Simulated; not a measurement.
Cu₃Au (Cu3Au type)

```
Cu3Au
1.0
    3.73478     0.00000     0.00000
    0.00000     3.73478     0.00000
    0.00000     0.00000     3.73478
Cu Au
3 1
Cartesian
  0.00000   1.86739   1.86739
  1.86739   0.00000   1.86739
  1.86739   1.86739   0.00000
  0.00000   0.00000   0.00000
```

The slice is a {100} plane (indices of the conventional cell) through the point (0.500, 0.500, 0.000) (fractional), spanned by u = [100] and v = [010] in vectors of this cell: u (3.73 Å) and v (3.73 Å, at 90° to u). It covers one period; positions are fractions (u, v).

Computed with r2SCAN (plane waves to 500 eV, PAW, scalar-relativistic). k mesh 13×13×13. These are valence fields of a PAW run, semicore shells included where kept as valence: close to a nucleus they are smooth pseudo fields. Cu3Au is run without spin polarisation. Cu3Au was relaxed with its symmetry unable to fall. Spin-orbit coupling is left out, though Au is heavy.

What is the valence density on the shortest Cu–Au line in this plane (2.64 Å), at its minimum between the atoms?

0.31 e/Å³.

What is the ELF at the density minimum of the shortest Cu–Au line in this plane (2.64 Å)?

0.2.

Predict the map of the electron localisation function (ELF) on the slice.


```
v \ u  0.00  0.08  0.17  0.25  0.33  0.42  0.50  0.58  0.67  0.75  0.83  0.92
-----  ----  ----  ----  ----  ----  ----  ----  ----  ----  ----  ----  ----
0.88      x  0.29  0.18  0.15  0.22  0.23  0.23  0.23  0.22  0.15  0.18  0.29
0.75   0.15  0.15  0.17  0.26  0.29  0.36  0.39  0.36  0.29  0.26  0.17  0.15
0.62   0.19  0.21  0.26  0.32  0.48  0.57     x  0.57  0.48  0.32  0.26  0.21
0.50   0.18  0.20  0.25  0.39  0.56     x     x     x  0.56  0.39  0.25  0.20
0.38   0.19  0.21  0.26  0.32  0.48  0.57     x  0.57  0.48  0.32  0.26  0.21
0.25   0.15  0.15  0.17  0.26  0.29  0.36  0.39  0.36  0.29  0.26  0.17  0.15
0.12      x  0.29  0.18  0.15  0.22  0.23  0.23  0.23  0.22  0.15  0.18  0.29
0.00      x     x  0.25  0.15  0.16  0.19  0.18  0.19  0.16  0.15  0.25     x
```

Values: electron localisation function (ELF). Points within 0.5 Å of a nucleus are blanked (x), as the pseudised field means little there.
